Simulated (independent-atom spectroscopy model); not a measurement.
# Data sheet for CeSnPt from an independent-atom model

Density 10.889 g/cm³ (from a cell in the Crystallography Open Database); formula mass 454 g/mol; mass fractions Ce 30.9 %, Sn 26.1 %, Pt 43.0 %.

**Photoelectron survey.** Simulated survey. Each area is atoms × Dirac-Hartree-Slater cross section × dipole angular factor (unpolarised light) × TPP-2M mean free path, with flat transmission and tabulated elemental binding energies, so there are no chemical shifts. The TPP-2M gap parameter is set to 0, which shortens the paths if the solid is an insulator. Listed are full shells bound by more than 14 eV, with kinetic energy above 150 eV and area above 1 % of the strongest (a doublet is listed only if both partners pass the cuts on binding and kinetic energy, and then whole if its stronger partner passes 1 %); Auger lines and the 2s levels of N, O and F are left out, and shallow levels are bands in real solids.

Conditions: photon energy 1486.7 eV, 90° between source and analyser.

```
binding energy (eV)  assignment  relative intensity
               17.0    Ce 5p3/2                 3.5
               19.8    Ce 5p1/2                 1.7
               23.9    Sn 4d5/2                10.6
               24.9    Sn 4d3/2                 7.4
               37.8       Ce 5s                 1.8
               51.7    Pt 5p3/2                 7.2
               65.3    Pt 5p1/2                 3.1
               71.2    Pt 4f7/2                53.6
               74.5    Pt 4f5/2                42.1
               83.6       Sn 4p                18.6
              101.7       Pt 5s                 3.3
              109.0       Ce 4d                45.5
              137.1       Sn 4s                 5.7
              206.5    Ce 4p3/2                19.8
              223.2    Ce 4p1/2                 9.5
              291.0       Ce 4s                 8.1
              314.6    Pt 4d5/2                63.8
              331.6    Pt 4d3/2                42.6
              484.9    Sn 3d5/2                72.4
              493.2    Sn 3d3/2                49.8
              519.4    Pt 4p3/2                29.4
              609.1    Pt 4p1/2                10.2
              714.6    Sn 3p3/2                41.7
              725.4       Pt 4s                 8.9
              756.5    Sn 3p1/2                19.5
              883.8    Ce 3d5/2               100.0
              884.7       Sn 3s                13.4
              902.4    Ce 3d3/2                67.2
             1187.0    Ce 3p3/2                28.2
             1274.0    Ce 3p1/2                10.2
```

**X-ray optical constants.** Computed refractive index n = 1 − δ + iβ (Henke tables, independent atoms, no near-edge structure). The attenuation length counts photoabsorption alone, and no critical angle is given where β exceeds 0.3 δ.

```csv
hν (eV),δ,β,attenuation length (μm),critical angle (°)
78,4.992e-02,6.881e-02,0.0184,–
91.84,4.330e-02,4.410e-02,0.0244,–
183.3,1.837e-02,5.193e-03,0.104,11.0
410,3.682e-03,2.531e-03,0.0951,–
676.8,1.828e-03,1.347e-03,0.108,–
1740,4.763e-04,1.499e-04,0.378,–
2293.2,2.720e-04,1.121e-04,0.384,–
6403.8,4.220e-05,7.504e-06,2.05,0.526
12800,1.087e-05,9.651e-07,7.99,0.267
17479.3,5.994e-06,4.057e-07,13.9,0.198
```

The total electron density is 2.69 per Å³.

**X-ray fluorescence.** Calculated with the Sherman equation for a thick sample under monochromatic light: primary fluorescence only, ideal detector. Only a fixed set of main lines is modelled (Kα, Kβ; from Sc Lℓ, Lη, Lα, Lβ1-4,6,15, Lγ1-3; from Gd Mα and Mβ, which are rough), and Siegbahn partners within 80 eV are merged at their weighted mean. Lines under 1 keV or 0.3 % are left out.

Conditions: 12 keV photons, incidence 30°, take-off 60° from the surface.

```csv
energy (keV),assignment,relative intensity,depth (μm)
2.050,"Pt Mα1,2",3.0,0.43
2.127,Pt Mβ,1.1,0.45
3.443,"Sn Lα1,2",2.0,0.64
3.663,Sn Lβ1,1.1,0.72
3.734,"Sn Lβ3,4",0.69,0.75
4.838,"Ce Lα1,2",7.9,0.92
5.263,Ce Lβ1,5.2,1.1
5.276,Ce Lβ4,0.84,1.1
5.363,Ce Lβ3,1.3,1.1
5.613,"Ce Lβ2,15",1.6,1.2
6.054,Ce Lγ1,0.93,1.1
6.335,"Ce Lγ2,3",0.53,1.2
8.266,Pt Lℓ,4.7,1.6
9.362,Pt Lα2,11.2,1.9
9.443,Pt Lα1,100.0,1.9
10.840,Pt Lβ6,1.5,2.2
11.248,"Pt Lβ2,15",24.3,2.3
```

The depth is the 1/e sampling depth of each line in this geometry.
